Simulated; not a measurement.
The relaxed structure here is a generated cell of Co2Si: the first start was made by placing the elements on the sites of a structure type, and the end was not matched to a known phase here, so it may be hypothetical.

One stationary structure of Co2Si. Space group P6₄22 (No. 181). The numbers are results of PBEsol (plane waves to 420 eV, PAW, scalar-relativistic), not measurements.

```cif
data_Co6Si3
_chemical_formula_sum 'Si3 Co6'
_space_group_name_H-M_alt 'P 1'
_space_group_IT_number 1
_cell_length_a 4.23974
_cell_length_b 4.23974
_cell_length_c 6.09326
_cell_angle_alpha 90.000
_cell_angle_beta 90.000
_cell_angle_gamma 120.000
loop_
_space_group_symop_operation_xyz
  'x, y, z'
loop_
_atom_site_label
_atom_site_type_symbol
_atom_site_fract_x
_atom_site_fract_y
_atom_site_fract_z
_atom_site_occupancy
Si1 Si 0.50000 0.00000 0.50000 1
Si2 Si 0.00000 0.50000 0.83333 1
Si3 Si 0.50000 0.50000 0.16667 1
Co1 Co 0.17340 0.34680 0.50000 1
Co2 Co 0.65320 0.82660 0.83333 1
Co3 Co 0.17340 0.82660 0.16667 1
Co4 Co 0.82660 0.65320 0.50000 1
Co5 Co 0.34680 0.17340 0.83333 1
Co6 Co 0.82660 0.17340 0.16667 1
```

```json
{
 "volume_per_atom": "10.54 Å³",
 "band_gap": "no gap (metallic)",
 "Density of states at the Fermi level": "about 0.99 states/eV/atom (0.05 eV Fermi–Dirac broadening, 13×13×8 k-mesh)",
 "magnetic_moment": "net 0.57 μB/atom, ferromagnetic",
 "shortest_distances": "Co–Si 2.36 Å; Co–Co 2.40 Å; Si–Si 2.94 Å",
 "k-mesh": "13×13×8"
}
```

Spin state reached: ferromagnetic (net 0.57 μB/atom), from parallel starting moments; other spin orders were not run from this start.

The run could not lower the symmetry of its start; a shaken copy of this end point relaxes with PBEsol to C2 (No. 5), 0.04 eV/atom lower.
